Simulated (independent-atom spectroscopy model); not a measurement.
CuSe₂Cl: X-ray fluorescence

Material: CuSe₂Cl, density 4.316 g/cm³ (from a DFT-relaxed cell). Simulated primary fluorescence of a thick homogeneous sample (Sherman equation, xraylib cascade cross sections); no secondary enhancement or detector response. Only a fixed set of main lines is modelled (Kα, Kβ; from Sc Lℓ, Lη, Lα, Lβ1-4,6,15, Lγ1-3; from Gd Mα and Mβ, which are rough), and Siegbahn partners within 80 eV are merged at their weighted mean. Lines under 1 keV or 0.3 % are left out.

Input settings:

```yaml
task: "xrf"
elements: ["Cu", "Se", "Cl"]
counts: [1, 2, 1]
density: 4.316   # g/cm^3
photon_energy: 8.048   # keV
incidence_angle: 45   # deg
take_off_angle: 45   # deg
```

Conditions: 8.048 keV photons, incidence 45°, take-off 45° from the surface.

```tsv
energy (keV)	assignment	relative intensity	depth (μm)
1.204	Se Lℓ	0.68	0.53
1.245	Se Lη	0.31	0.57
1.379	Se Lα1,2	21.0	0.73
1.419	Se Lβ1	10.6	0.78
1.490	Se Lβ3,4	1.3	0.35
2.622	Cl Kα1,2	100.0	1.2
2.816	Cl Kβ1,3	9.6	1.5
```

The depth is the 1/e sampling depth of each line in this geometry.

No peak is listed for Cu: its lines are not excited, lie outside the range or fall under the cut.
